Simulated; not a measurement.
NaYS2:
```xyz
4
Lattice="1.9679 1.1362 6.5852 -1.9679 1.1362 6.5852 0.0000 -2.2723 6.5852" Properties=species:S:1:pos:R:3 pbc="T T T"
Na     0.0000     0.0000     0.0000
Y      0.0000     0.0000     9.8779
S      0.0000     0.0000     4.7925
S      0.0000     0.0000    14.9632
```

Relaxed with PBEsol. Special points in fractions of this cell's reciprocal vectors: Γ (0.000, 0.000, 0.000); T (0.500, 0.500, 0.500); H2 (0.813, 0.187, 0.500); H0 (0.500, -0.187, 0.187); L (0.500, 0.000, 0.000); S0 (0.343, -0.343, 0.000); S2 (0.657, 0.000, 0.343); F (0.500, 0.000, 0.500).

Problem. List the band energies nearest the valence-band maximum at these points for plane-wave PAW PBEsol with spin–orbit coupling.

Solution. In eV from the valence-band maximum; about four levels below and three above (degenerate sets whole), none deeper than 8.9 eV; points with the same levels are listed once.

```csv
k,below,above
Γ,-0.06 -0.06 0.00 0.00,3.40 3.40 3.40 3.40
T,-0.19 -0.19 -0.11 -0.11,3.44 3.44 3.45 3.45
H2,-1.32 -1.32 -1.02 -1.02,3.66 3.66 4.13 4.13
L,-1.19 -1.19 -0.74 -0.74,2.62 2.62 5.22 5.22
S0,-1.37 -1.37 -1.05 -1.05,3.69 3.69 4.40 4.40
F,-0.95 -0.95 -0.84 -0.84,2.11 2.11 5.11 5.11
```

Space group R-3m. The workflow started from a Materials Project entry (that database holds measured and hypothetical structures alike); the Crystallography Open Database files this formula in space group No. 166, but the cells were not matched. Whether it is the stable phase at ambient conditions was not checked. The PBEsol relaxation kept the symmetry of its start; its stability against distortions is not shown here. No spin polarisation was allowed.

Potentials: the later of the program's two PAW sets.
